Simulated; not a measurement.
MgO:
Space group P6₃/mmc (No. 194); a = b = 3.4847 Å, c = 4.1843 Å, α = β = 90.00°, γ = 120.00°

```tsv
atom	site	symmetry	x	y	z
Mg	2c	-6m2	0.3333	0.6667	0.2500
O	2d	-6m2	0.6667	0.3333	0.2500
```

Relaxed at zero pressure with the unnamed program at the HSE06 level (PAW).

### Question
The volume is lowered by 9 % and shape and atoms relax at that volume. What pressure results, and how do the axes share the change?

### Answer
15.7 GPa; a -3.2 %, b -3.2 %, c -2.9 %; the energy rises by 45 meV/atom.

### Question
The gap sampled on the k-mesh is 5.05 eV before. And after?

### Answer
5.60 eV.

### Question
Give the new structure.

### Answer

Space group P6₃/mmc (No. 194); a = b = 3.373 Å, c = 4.065 Å, α = β = 90.00°, γ = 120.00°

```tsv
atom	site	symmetry	x	y	z
Mg	2c	-6m2	0.3333	0.6667	0.2500
O	2d	-6m2	0.6667	0.3333	0.2500
```

The phase is kept; no other phase was compared at this pressure.

Space group P6_3/mmc. The workflow started from a Materials Project entry (that database holds measured and hypothetical structures alike); the Crystallography Open Database copy checked does not list it. It is not the phase usual at ambient conditions (space group No. 225). The cell was relaxed with HSE06 under the symmetry of its start; its stability against distortions is not shown here.

Potentials: the earlier of the program's two PAW sets. The files were generated under PBE; for other functionals the program regenerates the frozen cores, and for LDA and PBEsol the local potential too.
